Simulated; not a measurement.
With plane-wave PAW LDA, CdTe in the wurtzite structure (P6_3mc) relaxes to a = 4.524 Å, c = 7.426 Å. Cd has 4 nearest neighbours from 2.77 Å (tetrahedral); Te has 4 nearest neighbours from 2.77 Å (tetrahedral). Against the elements it lies at -0.36 eV/atom, with no fitted shifts.

The Kohn–Sham gap is 0.65 eV (direct). The valence maximum lies at Γ and the conduction minimum at Γ. Electrons at the band edge weigh 0.053, 0.056, 0.056 mₑ (principal values).

The workflow started from a Materials Project entry (that database holds measured and hypothetical structures alike); the Crystallography Open Database copy checked does not list it. It is not the phase usual at ambient conditions (space group No. 216). The LDA relaxation kept the symmetry of its start; its stability against distortions is not shown here. The references are the lowest solids computed at this level, not always the standard phases. Scalar-relativistic: spin–orbit coupling is off unless named, which matters more the heavier the elements.

Potentials: the later of the program's two PAW sets.
